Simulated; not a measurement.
AlN:
```xyz
4
Lattice="3.0888 0.0000 0.0000 -1.5444 2.6750 0.0000 0.0000 0.0000 4.9431" Properties=species:S:1:pos:R:3 pbc="T T T"
Al     1.5444     0.8917     0.0178
Al     0.0000     1.7833     2.4893
N      1.5444     0.8917     3.0727
N      0.0000     1.7833     0.6011
```

x, y and z are the axes in which the lattice vectors are written.

Question: Give the high-frequency dielectric tensor and the Born effective charge tensors of the independent atoms from DFPT, LDA in a plane-wave PAW code.

Answer: 
ε∞:
```
4.40  0.00  0.00
0.00  4.40  0.00
0.00  0.00  4.62
```
Z* of atom 1 (Al), rows: field, columns: displacement, in e:
```
2.53  0.00  0.00
0.00  2.53  0.00
0.00  0.00  2.69
```
Z* of atom 3 (N), rows: field, columns: displacement, in e:
```
-2.53   0.00   0.00
 0.00  -2.53   0.00
 0.00   0.00  -2.69
```

Space group P6_3mc (wurtzite). Symmetry was held in the LDA relaxation; phonons on a q-mesh show no instability.

Potentials: the later of the program's two PAW sets.
